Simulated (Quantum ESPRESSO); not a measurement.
Field gradients of SiO$_{2}$ from PBE PAW (JTH datasets; density from pw.x of a modified build of Quantum ESPRESSO, gradients reconstructed from it by a script), 22.5 Ha, k-mesh 5×5×3 through Γ:

```xyz
12
Lattice="5.0691 0.0000 0.0000 -2.5345 4.3899 0.0000 0.0000 0.0000 8.5585" Properties=species:S:1:pos:R:3 pbc="T T T"
Si     2.5345     1.4633     8.0204
Si     0.0000     2.9266     3.7412
Si     2.5345     1.4633     4.8173
Si     0.0000     2.9266     0.5381
O     -1.0677     1.8493     0.0000
O      2.9337     0.0000     4.2792
O      1.4668     2.5406     0.0000
O     -1.4668     2.5406     4.2792
O      2.1354     0.0000     0.0000
O      1.0677     1.8493     4.2792
O      2.5345     1.4633     6.4189
O      0.0000     2.9266     2.1396
```
The geometry is a computed Materials Project entry, not a measured one. It is SiO2 in P6₃22; whether this form has been observed was not checked. Stability against distortions was not tested. Forces on the atoms reach 0.14 eV/Å at this level.

Vzz is the sum of three terms, each taken along its main axis: the smooth valence density, the ions (nucleus and frozen core) with the augmentation charges of all other spheres, and the all-electron minus smooth density in the atom's own sphere. The split hangs on the datasets.  Cores are frozen. Against all-electron runs on small test molecules, this scheme's |Vzz| missed by −2 to +6 % on O.

```json
[
 {"site": "O1 (atoms 5, 6, 7, 8, 9, 10)", "smooth valence density": "-0.469", "ions and other spheres": "0.723", "own sphere": "(withheld)", "Vzz (a.u.)": "(withheld)"},
 {"site": "O2 (atoms 11, 12)", "smooth valence density": "-0.539", "ions and other spheres": "0.811", "own sphere": "(withheld)", "Vzz (a.u.)": "(withheld)"}
]
```

Question: What belongs in the gaps?

Answer: 
- O1 (atoms 5, 6, 7, 8, 9, 10), own sphere: 0.707
- O1 (atoms 5, 6, 7, 8, 9, 10), Vzz (a.u.): 0.961
- O2 (atoms 11, 12), own sphere: 0.745
- O2 (atoms 11, 12), Vzz (a.u.): 1.017
